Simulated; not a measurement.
Starting cell, MgSe (rock salt):

```
CELL_PARAMETERS angstrom
      0.00000     2.75415     2.75415
      2.75415     0.00000     2.75415
      2.75415     2.75415     0.00000
ATOMIC_POSITIONS crystal
  Se 0.00000 0.00000 0.00000
  Mg 0.50000 0.50000 0.50000
```

Scan: atom 2 (Mg, nearest neighbour Se at 2.754 Å; its periodic images, 3.9 Å or more away, move with it) is displaced along Cartesian x, direction (1.000, 0.000, 0.000) in Cartesian axes, by s. The other atoms stay.

Computed with PBE (plane waves to 420 eV, PAW, scalar-relativistic). k mesh 8×8×8 (Γ-centred), Fermi-Dirac smearing 0.05 eV. The energy includes the smearing's −TS. MgSe was relaxed with its symmetry unable to fall. The PAW data are the program's earlier set. ΔE is measured from the undisplaced structure.

```
s (Å)   ΔE (meV/cell)
------  -------------
-0.550            628
-0.440            325
-0.330       withheld
-0.220             57
-0.110             13
0.000               0
0.110              13
0.220              57
0.330        withheld
0.440             325
0.550             628
```

### Question
Fit an even polynomial form (powers 2, 4) to the given rows and predict ΔE at s = -0.330.

### Answer
Least squares on the 9 given rows: ΔE = (983.2)·s² + (3610)·s⁴, in meV/cell with s in Å; root-mean-square residual 0.6 meV/cell. At -0.330 the fit gives 150 meV/cell; the calculation gives 150 meV/cell, the same to the digits shown. The quadratic term alone would give 107 meV/cell.

(A displaced cell: forces are minus the slopes of the energy, force constants its curvatures, and phonons follow from these.)
